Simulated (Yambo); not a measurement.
Yambo run on MgCdTe₂ (space group P-4m2, No. 115). The wavefunctions are norm-conserving PBE (stringent potentials; Quantum ESPRESSO, 120 Ry, without SOC) ones on a 2×2×2 mesh (39 occupied bands); a = 4.5987 Å, b = 4.5987 Å, c = 6.3906 Å, α = 90.00°, β = 90.00°, γ = 90.00°.

Yambo input:

```
rim_cut
gw0
dyson
el_el_corr
HF_and_locXC
ppa
em1d
RandQpts= 1000000
RandGvec= 1 Ry
EXXRLvcs= 120 Ry
VXCRLvcs= 480 Ry
Chimod= "HARTREE"
% BndsRnXp
 17 | 394 |
%
NGsBlkXp= 12 Ry
% LongDrXp
 1.0 | 1.0 | 1.0 |
%
PPAPntXp= 27.2114 eV
% GbndRnge
 1 | 394 |
%
GTermKind= "none"
DysSolver= "n"
ExtendOut
% QPkrange
 1 | 1 | 39 | 40 |
%
```

k points by index: 1 = Γ.

Table of the .qp output:

```
#    K-point    Band    Eo [eV]    E [eV]    E-Eo [eV]    Vxc [eV]    Vnlxc [eV]    Sc|Eo [eV]    Sc|E [eV]    dSc/dw|Eo [eV]    Re(Z)    Im(Z)
#
    1    39    0.000000    -0.726953    -0.726953    -13.56470    -15.93160    1.449176    1.639943    -7.139692    0.792152    -0.001537
    1    40    1.537011    1.786516    0.249505    -11.12391    -7.031252    -3.782994    -3.843149    -6.557098    0.805819    -0.001487
```
(The two width columns are left out.) Convergence of these settings isn't established.

Geometry relaxed with PBEsol.

The structure is a Materials Project entry; no match was found in the copy of COD used, and its stability was not checked.
